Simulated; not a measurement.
# NiAs-type AcP

Method: PBEsol, scalar-relativistic; no spin polarisation; PAW, 600 eV, 8×8×4 k-mesh, Gaussian smearing of 0.05 eV. The datasets are the program's generated set soft_2.

```yaml
crystal:
  lattice:
    - [4.31309, 0.00000, 0.00000]
    - [-2.15655, 3.73525, 0.00000]
    - [0.00000, 0.00000, 7.59598]
  atoms:
    - { symbol: Ac, position: [0.00000, 0.00000, 0.00000] }
    - { symbol: Ac, position: [0.00000, 0.00000, 0.50000] }
    - { symbol: P, position: [0.33333, 0.66667, 0.25000] }
    - { symbol: P, position: [0.66667, 0.33333, 0.75000] }
```

The cell came from substitution into a structure type; whether the compound takes it is for experiment to say.

The cell above was scaled in volume, and shape and atoms were relaxed at each volume within its symmetry. Energies are counted from the cell above.

Cell and atoms are those of this level's equilibrium.

```json
{"V (Å³/atom)": "29.370", "ΔE (meV/atom)": "10.68", "P from the stress (GPa)": "2.86"}
{"V (Å³/atom)": "29.982", "ΔE (meV/atom)": "2.64", "P from the stress (GPa)": "1.38"}
{"V (Å³/atom)": "30.594", "ΔE (meV/atom)": "0.00", "P from the stress (GPa)": "0.05"}
{"V (Å³/atom)": "31.206", "ΔE (meV/atom)": "2.08", "P from the stress (GPa)": "-1.14"}
{"V (Å³/atom)": "31.817", "ΔE (meV/atom)": "8.49", "P from the stress (GPa)": "-2.24"}
```

Question: Do the energies and the pressures agree? Compare −ΔE/ΔV between neighbouring points (1 meV/Å³ = 0.1602 GPa) with the mean of their pressures.

Answer: 
```tsv
interval (Å³/atom)	−ΔE/ΔV (GPa)	mean P (GPa)
29.37 to 29.98	2.1	2.1
29.98 to 30.59	0.7	0.7
30.59 to 31.21	-0.5	-0.5
31.21 to 31.82	-1.7	-1.7
```
They differ by 0.03 GPa at most.

Question: What do the two routes give for V0, B0 and B0′?

Answer: A third-order Birch–Murnaghan fit of the energies: V0 = 30.62 Å³/atom, B0 = 62 GPa, B0′ = 4.6. A polynomial of P in ln V, with B = −dP/d ln V at P = 0: V0 = 30.62 Å³/atom, B0 = 63 GPa, B0′ = 4.0. B0′ isn't converged to its last digit.

Gaps on the mesh from the smallest volume to the largest (eV): metal, metal, metal, 0.05, 0.11.

B0·V0 = 62.3 GPa × 30.62 Å³ = 11.91 eV/atom sets the scale: near the minimum ΔE ≈ ½ B0 V0 x², with x = V/V0 − 1, and a pressure of 0.6 GPa squeezes the volume by about 1 %. At the ends of the curve: x = −4.1 % predicts 9.9 meV/atom and the run gives 10.7; x = +3.9 % predicts 9.1 meV/atom and the run gives 8.5. The curve is steeper than the parabola on the compressed side and flatter on the expanded side: the bulk modulus rises with pressure.

These numbers lack spin–orbit coupling.

Wall-clock times with 4 atoms in the input, where recorded: PBEsol fixed-volume relaxation (4 runs), 21 to 39 s each; PBEsol single point, 39 s. They ran on 4 threads (processor not recorded). Launch command: `dft run input.yaml --threads 4 --pin off --max-ram 4096MiB --backend cpu --events-out ev --progress --plain --runs-dir out`. The times give a sense of scale, and aren't a controlled comparison. The program was a development build.
